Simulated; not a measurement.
Here is the system:

Ag:
Space group P6/mmm (No. 191); a = 2.780 Å, b = 2.780 Å, c = 2.705 Å, α = 90.00°, β = 90.00°, γ = 120.00°

```json
[
 {"atom": "Ag", "site": "1a", "symmetry": "6/mmm", "x": "0.0000", "y": "0.0000", "z": "0.0000"}
]
```

This is the PBEsol-relaxed structure.

All from PBEsol in a plane-wave PAW code, unless another level is named. Give the density of states at the Fermi level.

0.27 states/eV per atom (mean over ±0.08 eV).

Give the gap with spin–orbit coupling.

none (metallic).

The start of the workflow was typed in or built on a structure type; neither database checked (COD, Materials Project) lists it. It is not the phase usual at ambient conditions (space group No. 225). The PBEsol relaxation kept the symmetry of its start. At this level the phase is mechanically unstable. The run is not spin-polarised. Axis ratios of metals converge slowly with the k-mesh, so a and c are less sure than the volume. Spin–orbit coupling is left out wherever it is not named.

Potentials: the earlier of the program's two PAW sets. The files were generated under PBE; for other functionals the program regenerates the frozen cores, and for LDA and PBEsol the local potential too.
